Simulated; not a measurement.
Starting cell, Ga$_{2}$Se$_{3}$ (space group Cc):

```yaml
crystal:
  lattice:
    - [3.28253, -5.73626, 0.00000]
    - [3.28253, 5.73626, 0.00000]
    - [-2.13731, 0.00000, 6.20920]
  atoms:
    - { symbol: Ga, position: [0.78124, 0.27754, 0.50478] }
    - { symbol: Ga, position: [0.27754, 0.78124, 0.00478] }
    - { symbol: Ga, position: [0.41508, 0.58658, 0.50127] }
    - { symbol: Ga, position: [0.58658, 0.41508, 0.00127] }
    - { symbol: Se, position: [0.59637, 0.75273, 0.89026] }
    - { symbol: Se, position: [0.75273, 0.59637, 0.39026] }
    - { symbol: Se, position: [0.04649, 0.20753, 0.35694] }
    - { symbol: Se, position: [0.20753, 0.04649, 0.85694] }
    - { symbol: Se, position: [0.37355, 0.90334, 0.39435] }
    - { symbol: Se, position: [0.90334, 0.37355, 0.89435] }
```

The atoms are displaced by Q × the pattern below (from a DFPT mode at Γ, largest move 1; Q in Å), at fixed cell.

| atom | x | y | z |
|---|---|---|---|
| Ga1 | -0.222 | 0.369 | 0.290 |
| Ga2 | 0.222 | 0.369 | -0.290 |
| Ga3 | 0.862 | -0.002 | 0.508 |
| Ga4 | -0.862 | -0.002 | -0.508 |
| Se5 | 0.102 | 0.112 | -0.280 |
| Se6 | -0.102 | 0.112 | 0.280 |
| Se7 | -0.511 | -0.348 | -0.429 |
| Se8 | 0.511 | -0.348 | 0.429 |
| Se9 | 0.089 | -0.088 | 0.179 |
| Se10 | -0.089 | -0.088 | -0.179 |

The numbers are results of LDA (plane waves to 420 eV, PAW, scalar-relativistic), not measurements. k mesh 6×6×6 (Γ-centred), Fermi-Dirac smearing 0.05 eV. Energies are smeared free energies. Ga2Se3 was relaxed with its symmetry unable to fall. ΔE is measured from the undisplaced structure.

| Q (Å) | ΔE (meV/cell) |
|---|---|
| -0.1000 | 425 |
| -0.0833 | 294 |
| -0.0667 | 187 |
| -0.0500 | 105 |
| -0.0333 | withheld |
| -0.0167 | 12 |
| 0.0000 | 0 |
| 0.0167 | 12 |
| 0.0333 | withheld |
| 0.0500 | 105 |
| 0.0667 | 187 |
| 0.0833 | 294 |
| 0.1000 | 425 |

Problem. Fit an even polynomial form (powers 2, 4) to the given rows and predict ΔE at Q = -0.0333.

Solution. Least squares on the 11 given rows: ΔE = (41830)·Q² + (68810)·Q⁴, in meV/cell with Q in Å; root-mean-square residual 0.3 meV/cell. At -0.0333 the fit gives 46 meV/cell; the calculation gives 46 meV/cell, the same to the digits shown. The quadratic term alone would give 46 meV/cell.

(A displaced cell: forces are minus the slopes of the energy, force constants its curvatures, and phonons follow from these.)
